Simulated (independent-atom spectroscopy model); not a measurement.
## Electron backscattering and penetration of Eu₃WCl₃O₆

Material: Eu₃WCl₃O₆, density 6.815 g/cm³ (from a DFT-relaxed cell). Monte Carlo simulation with 6000 electron tracks, free-atom Dirac elastic cross sections and the Joy-Luo stopping power; no straggling, secondaries or channelling.

Input settings:

```yaml
task: "sem"
elements: ["Eu", "W", "Cl", "O"]
counts: [3, 1, 3, 6]
density: 6.815   # g/cm^3
beam_energy: [5, 20, 50]   # keV
tilt: 60   # deg
```

Beam tilt 60° from the normal.

```
beam (keV)  backscatter coefficient  mean exit energy / beam energy  depth holding 99 % of tracks (nm)  median deposition depth (nm)  radius holding 90 % of exits (nm)
         5                     0.53                            0.76                                140                            34                                 87
        20                     0.56                            0.81                               1200                           330                                740
        50                     0.58                            0.82                               5600                          1500                               3200
```

Run: 1.9 s of CPU time on 1 thread of Intel(R) Xeon(R) Processor @ 2.60GHz (shared host), peak memory 0.87 GiB.
